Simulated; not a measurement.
SiGe:
Space group Pmma (No. 51); a = 3.920 Å, b = 3.926 Å, c = 5.534 Å, α = β = γ = 90.00°

```json
[
 {"atom": "Si", "site": "2e", "symmetry": "mm2", "x": "0.2500", "y": "0.0000", "z": "0.1198"},
 {"atom": "Ge", "site": "2f", "symmetry": "mm2", "x": "0.2500", "y": "0.5000", "z": "0.3692"}
]
```

Relaxed with PBEsol.

### Question
Decompose the optical modes at the zone centre into irreducible representations, and say which are infrared and Raman allowed.

### Answer
Point group mmm: Γ_opt = 2Ag + B1u + 2B2g + B2u + 2B3g + B3u. Infrared: B1u, B2u, B3u. Raman: Ag, B2g, B3g.

### Question
Assign frequencies (DFPT, DFT-PBEsol with PAW potentials; without the LO–TO term).

### Answer
B3g 94, B3u 101, Ag 262, B2g 279, B1u 321, B2u 368, B3g 413, Ag 450, B2g 480 cm⁻¹.

Subscripts of B labels follow the axes of the standard setting.

The start of the workflow was typed in or built on a structure type; neither database checked (COD, Materials Project) lists it. Its standing as an ambient phase is unchecked. The PBEsol relaxation kept the symmetry of its start; of distortions, only those at the zone centre were tested.

Potentials: the earlier of the program's two PAW sets. The files were generated under PBE; for other functionals the program regenerates the frozen cores, and for LDA and PBEsol the local potential too.
